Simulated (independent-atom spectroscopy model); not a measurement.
Model calculation of the angle-resolved photoelectron peak ratio of a uniform film on a substrate, with effective attenuation lengths from TPP-2M inelastic mean free paths (nominal band gaps) corrected for elastic scattering by the single-scattering albedo, Dirac-Hartree-Slater cross sections, magic-angle geometry in the dipole approximation. Angles are from the surface normal. Film WO₃ (6.35 g/cm³) on SrTiO₃ (5.12 g/cm³), photon energy 1486.7 eV, peaks W 4d5/2 (film) and Ti 2p3/2 (substrate).

Attenuation lengths: 1.87 nm for the film peak in the film, 1.61 nm for the substrate peak in the film and 1.69 nm in the substrate.

Problem. The model is R = R∞·[1 − exp(−d/(L_f cos θ))]/exp(−d/(L_s cos θ)), with L_f and L_s the lengths of the film and substrate peaks in the film, and R∞ = 2.050 the ratio of the two bulk signals. How thick is the film?

| emission angle (°) | film/substrate ratio |
| --- | --- |
| 0 | 0.566 |
| 10 | 0.576 |
| 20 | 0.608 |
| 30 | 0.669 |
| 40 | 0.775 |
| 45 | 0.855 |
| 50 | 0.963 |
| 55 | 1.11 |

Solution. d = 0.44 nm. At normal emission 1 − exp(−d/L_f) = 0.210 and exp(−d/L_s) = 0.761, which gives R ≈ 0.566.
